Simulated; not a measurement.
The yellow, non-perovskite phase of CsSnI3 (double chains of edge-sharing octahedra; space group Pnma, No. 62; Pearson symbol oP20), not the black perovskite of the same space group, at seven volumes, DFT-r²SCAN with PAW potentials, shape and atoms relaxed at each. One row is withheld.

| V (Å³/atom) | P (GPa) | gap on the k-mesh (eV) |
|---|---|---|
| 41.353 | 1.63 | 2.27 |
| 42.717 | 0.98 | 2.34 |
| 44.080 | ? | ? |
| 45.443 | 0.00 | 2.38 |
| 46.806 | -0.34 | 2.40 |
| 48.170 | -0.60 | 2.42 |
| 49.533 | -0.77 | 2.45 |

Fit the shown pressures and predict the withheld one.

Third-order Birch–Murnaghan: P = (3/2)B₀(x^(7/2) − x^(5/2))[1 + (3/4)(B′ − 4)(x − 1)] with x = (V₀/V)^(2/3). Least squares on the six rows gives V₀ = 45.443 Å³/atom, B₀ = 12.47 GPa, B′ = 7.19. At V = 44.080, x = 1.0205 and P = 0.42 GPa. The run itself gave 0.44 GPa.

Do the same for the gap.

A parabola in y = ln(V/V₀) gives E_g = 2.38 + (0.9)y + (-2)y² eV; at y = -0.0305 that is 2.35 eV. The run gave 2.36 eV.

The cell was relaxed with r²SCAN under the symmetry of its start. Spin–orbit coupling is left out wherever it is not named.

Potentials: the later of the program's two PAW sets.
